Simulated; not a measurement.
TaGa₂: course of a relaxation

Level of theory: DFT PBE, scalar-relativistic, plane waves, PAW. (420 eV cutoff, 12×12×16 k-mesh, Gaussian smearing of 0.10 eV, no spin polarisation)

What was changed in NbB2: B → Ga, Nb → Ta on all its sites, cell and atoms relaxed.

Spin–orbit coupling is left out, which can shift energies with elements as heavy as these.

Input:

```yaml
crystal:
  lattice:
    - [4.5587091981, 0.0, 0.0]
    - [-2.279354599, 3.947957974, 0.0]
    - [0.0, 0.0, 2.7252977318]
  atoms:
    - { symbol: Ta, position: [0.0, 0.0, 0.0] }
    - { symbol: Ga, position: [0.3333333333, 0.6666666667, 0.5] }
    - { symbol: Ga, position: [0.6666666667, 0.3333333333, 0.5] }
basis:
  ecutwfc: 420
kpoints:
  mp_grid: { grid: [12, 12, 16] }
hamiltonian:
  xc: pbe
scf:
  occupations: { method: gaussian, width: 0.1 }
output:
  forces: true
  stress: true
  eigenvalues: true
relax:
  adjacent_minimum: "off"
  f_tol: 0.01
  max_steps: 60
  cell: { stress_tol: 0.1 }
```

F is the free energy. Steps run on the plane waves of an earlier cell, but the last one, and at times one on the way, on a freshly chosen basis, so a repeated geometry can differ a little in energy.

Steps:

| step | F − F(1) (eV) | largest force component (eV/Å) | V (Å³/atom) | P (GPa) |
| --- | --- | --- | --- | --- |
| 1 | 0.0000 | 0.000 | 16.350 | 0.17 |
| 2 | -0.0038 | 0.000 | 16.384 | -0.55 |
| 3 | -0.0042 | 0.000 | 16.294 | 0.21 |
| 4 | -0.0043 | 0.000 | 16.321 | 0.00 |
| 5 | -0.0042 | 0.000 | 16.321 | 0.00 |

Relaxed structure:

```cif
data_structure
_symmetry_space_group_name_H-M 'P 1'
_symmetry_Int_Tables_number 1
_cell_length_a 4.5338
_cell_length_b 4.5338
_cell_length_c 2.7505
_cell_angle_alpha 90.000
_cell_angle_beta 90.000
_cell_angle_gamma 120.000
_cell_volume 48.96
loop_
_atom_site_label
_atom_site_type_symbol
_atom_site_fract_x
_atom_site_fract_y
_atom_site_fract_z
_atom_site_occupancy
Ta1 Ta 0.00000 0.00000 0.00000 1
Ga1 Ga 0.33333 0.66667 0.50000 1
Ga2 Ga 0.66667 0.33333 0.50000 1
```

The structure is hexagonal, space group P6/mmm (No. 191). Conventional cell: a = 4.534 Å, b = 4.534 Å, c = 2.751 Å, α = 90.00°, β = 90.00°, γ = 120.00°. Ta (site symmetry 6/mmm) is surrounded by 2 Ta at 2.75 Å and 12 Ga at 2.96 Å. Ga (site symmetry -6m2) is surrounded by 5 Ga at 2.62 to 2.75 Å and 6 Ta at 2.96 Å.

The run converged. The run took of the order of 20 core-seconds.